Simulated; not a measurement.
One stationary structure of SiRu. Level of theory: r2SCAN (plane waves to 500 eV, PAW, scalar-relativistic).

```cif
data_RuSi
_chemical_formula_sum 'Si1 Ru1'
_space_group_name_H-M_alt 'P 1'
_space_group_IT_number 1
_cell_length_a 2.91309
_cell_length_b 2.91309
_cell_length_c 2.91309
_cell_angle_alpha 90.000
_cell_angle_beta 90.000
_cell_angle_gamma 90.000
loop_
_space_group_symop_operation_xyz
  'x, y, z'
loop_
_atom_site_label
_atom_site_type_symbol
_atom_site_fract_x
_atom_site_fract_y
_atom_site_fract_z
_atom_site_occupancy
Si1 Si 0.50000 0.50000 0.50000 1
Ru1 Ru 0.00000 0.00000 0.00000 1
```

### Question
Determine the symmetry and give the standard cell with its independent sites.

### Answer
Space group Pm-3m (No. 221); a = b = c = 2.913 Å, α = β = γ = 90.00°

| atom | site | symmetry | x | y | z |
|---|---|---|---|---|---|
| Si | 1b | m-3m | 0.5000 | 0.5000 | 0.5000 |
| Ru | 1a | m-3m | 0.0000 | 0.0000 | 0.0000 |

This is the CsCl type.

### Question
Give the shortest distances between elements (the closest pairs, up to four, under 3.6 Å).

### Answer
Ru–Si 2.52 Å; Si–Si 2.91 Å; Ru–Ru 2.91 Å.

| Property | Result |
|---|---|
| Volume per atom | 12.36 Å³ |
| Density | 8.68 g/cm³ |
| Band gap | zero (metallic) |
| Density of states at the Fermi level | about 0.16 states/eV/atom (0.05 eV Fermi–Dirac broadening, 16×16×16 k-mesh) |

No spin polarisation in the result.

The run could not lose the symmetry of its start; a randomly shaken copy of 4 atoms returns to this structure.

The first start was generated by placing the elements on the sites of a structure type. Materials Project lists a structure of SiRu in the same space group, Pm-3m (No. 221); the sites were not compared with it, nor with measured phases.
